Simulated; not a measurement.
InP (wurtzite)

```
CELL_PARAMETERS angstrom
      4.16898     0.00000     0.00000
     -2.08449     3.61044     0.00000
      0.00000     0.00000     6.84557
ATOMIC_POSITIONS crystal
  In 0.66667 0.33333 0.99986
  In 0.33333 0.66667 0.49986
  P  0.66667 0.33333 0.62534
  P  0.33333 0.66667 0.12534
```

The volume is varied about the relaxed value V₀ at fixed cell shape. The atoms relax within the cell's symmetry.

Calculation: r2SCAN (plane waves to 500 eV, PAW, scalar-relativistic). k mesh 10×10×5 (Γ-centred), Fermi-Dirac smearing 0.05 eV. Energies are smeared free energies. With the shape held, the modulus is that of even scaling; a crystal free to change shape is softer. InP was placed on the wurtzite prototype, a phase known from nanowires; bulk InP at ambient conditions is zinc blende (space group No. 216). InP was relaxed with its symmetry unable to fall. The zero of ΔE is the relaxed starting cell.

| V (Å³/atom) | ΔE (meV/atom) |
|---|---|
| 21.638 | 192.6 |
| 22.462 | 115.2 |
| 23.287 | 60.7 |
| 24.111 | 25.4 |
| 24.935 | 6.0 |
| 25.760 | 0.0 |
| 26.584 | 5.3 |
| 27.408 | 19.9 |
| 28.233 | 42.4 |
| 29.057 | 71.5 |
| 29.881 | 105.9 |

Problem. What is the fitted pressure derivative B₀′?

Solution. 4.5.

Problem. What bulk modulus at fixed cell shape B₀ follows from a third-order Birch-Murnaghan fit?

Solution. 67.7 GPa. Check by three points about V = 25.760 Å³/atom, step 0.824: d²E/dV² ≈ (6.0 − 2·0.0 + 5.3) meV / 0.824² = 0.0166 eV/Å⁶, and V·d²E/dV² × 160.2 = 68.6 GPa.

(Under strain, the slope of the energy per volume gives the stress and its curvature an elastic modulus.)
